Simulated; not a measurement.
Input file for the program:

Input:
```yaml
crystal:
  lattice:
    - [3.8420828909, 0.0, 0.0]
    - [0.0, 3.8420828909, 0.0]
    - [0.0, 0.0, 4.485837564]
  atoms:
    - { symbol: Ti, position: [0.5, 0.5, 0.4749997412] }
    - { symbol: Pb, position: [0.0, 0.0, 0.0235722305] }
    - { symbol: O, position: [0.5, 0.5, 0.8631634977] }
    - { symbol: O, position: [0.5, 0.0, 0.3721322653] }
    - { symbol: O, position: [0.0, 0.5, 0.3721322653] }
kpoints:
  mp_grid: { grid: [7, 7, 6] }
hamiltonian:
  xc: r2scan
  pseudopotentials: { kind: paw }
scf:
  occupations: { method: fixed }
checkpoint: { read: static.run }
output: { write_density: true, elf: true, volumetric_format: npy }
```

Output (shortened):

```
Pseudopotential: Ti, paw, valence charge 12
Pseudopotential: Pb, paw, valence charge 14
Pseudopotential: O, paw, valence charge 6
Functional definition: r2SCAN
Crystal: 5 atoms, lattice volume = 66.218 Å³
Basis set: ecut = 500 eV, 1685 PW (Γ), exchange–correlation on 120×120×144 points (64 copies of the dense FFT grid, shifted against one another)
Bands: 27, of which v1, the nominal top of the filled ones, is band 22 counted from 1 (21 counted from 0)
Symmetry: 8 space group operations
Space group: P4mm (ITA 99), of the structure as read, at distance tolerance 4.0e-5 Å
k-points: 40 of 294 (time reversal used)
Stability of the state it starts from, as read at its close in the unpolarized treatment …
iter 1 solved again at ethr=1.86e-8 eV; its pass at ethr=3.10e-3 eV (dr2=8.17e-6 eV) is discarded
SCF iter   1: F=—  HF=-16135.911313 eV  |F-HF|=—  |Δ(HF+E_count)|=         —  Δρ=6.07e-7  dr2=3.11e-10  dr2_τ=1.71e-11  ethr=1.86e-8  ⟨swp⟩=3.4  Hψ=7323  notcnv=0  defer=118
preconditioner: auto → Resta (q_TF=auto, 2.549 Å⁻¹)
SCF iter   2: F=-16135.911313 eV  HF=-16135.911313 eV  |F-HF|=1.09e-11  |Δ(HF+E_count)|=   3.90e-9  Δρ=3.13e-7  dr2=6.22e-11  dr2_τ=1.14e-11  ethr=1.00e-12  ⟨swp⟩=11.0  Hψ=5146  notcnv=0
SCF 1 converged in 2 iterations: F = -16135.911313 eV  dr2 = 6.22e-11
SCF converged after 2 iterations
Free energy (F): -16135.911313 eV
Harris-Foulkes:  -16135.911313 eV  (|F-HF|=1.09e-11)
Internal energy: -16135.911313 eV  (E = F + TS)
E sigma→0 (E₀):  -16135.911313 eV
Fermi energy:    9.357833 eV
--- Per-component energies (eV) ---
  E_band       = -243.096276
  E_kinetic    = 1088.922082
  E_local      = -2852.685493  (includes V_loc(G=0)·N_el)
  E_nonlocal   = 495.847058
  E_hartree    = 1104.034322
  E_xc         = -524.634066
  E_vxc        = -599.054105  (∫ρ·V_xc dr)
  E_paw        = -11964.518714  (= ΣΔE_a)
  E_vpaw       = -624.367810  (= ΣTr[D̂ρ^β])
  E_aug_tail   = 0.003189  (compensation charges beyond the density's cutoff)
  E_vtau       = 40.170314  (kinetic-family band-sum trace: ∫τ·v_τ [+ j·A + Jᵃ·Aᵃ] dr)
  E_ewald      = -3483.495914
  E_core_change = 0.616223  (= ΣΔE_core)
  E_smearing   =  0.000000  (= −TS)
  E_closure    =  0.000000  (closes the sum)
  Σ components = -16135.911313   (vs F -16135.911313, Δ=0.00e0)
  [band-id]    e_kinetic+e_local+e_nonlocal+2·e_hartree+e_vxc+e_vpaw+e_augmentation_tail+e_vtau = -243.096121   (vs E_band -243.096276, Δ=1.55e-4)
--- Band table (eV; the first three rows and the last of 40) ---
  k-point 0: bands = ["-49.5676", "-24.9546", "-24.7261", "-24.7261", "-9.7257", "-8.7236", "-8.3915", "-6.5971", "-6.5971", "-6.5577", "-6.5469", "-6.4373", "2.9534", "5.3962", "5.3962", "6.2272", "6.6853", "6.6853", "6.9558", "7.1932", "8.0309", "8.0309", …
  k-point 1: bands = ["-49.5676", "-24.9577", "-24.7260", "-24.7260", "-9.6771", "-8.7156", "-8.3946", "-6.5995", "-6.5995", "-6.5576", "-6.5463", "-6.4485", "2.6463", "5.3467", "5.3467", "6.4903", "6.7462", "6.7462", "6.9808", "7.1764", "8.0379", "8.0379", …
  k-point 2: bands = ["-49.5675", "-24.9640", "-24.7258", "-24.7258", "-9.5744", "-8.6993", "-8.4054", "-6.6043", "-6.6043", "-6.5572", "-6.5449", "-6.4710", "2.1726", "5.2552", "5.2552", "6.1764", "6.8683", "6.8683", "7.1433", "7.8950", "8.0446", "8.0446", …
  k-point 39: bands = ["-49.5640", "-24.9580", "-24.7989", "-24.7989", "-8.7350", "-8.6936", "-8.3859", "-6.5465", "-6.5355", "-6.4395", "-6.2843", "-6.2702", "2.2216", "4.3392", "4.4871", "4.5331", "5.3711", "5.7463", "6.1243", "8.2121", "8.2507", "8.7790", …
```

Cost: around 13 core-seconds (rough) on shared cores.

Its axis ratio c/a = 1.17 departs by over 6 % from that of the usual cell of this phase: another minimum, or an error of the functional. The cell was relaxed with r²SCAN under the symmetry of its start; its stability against distortions is not shown here. The run is not spin-polarised. Spin–orbit coupling is left out wherever it is not named.

Potentials: the later of the program's two PAW sets.

The program is a plane-wave DFT code.
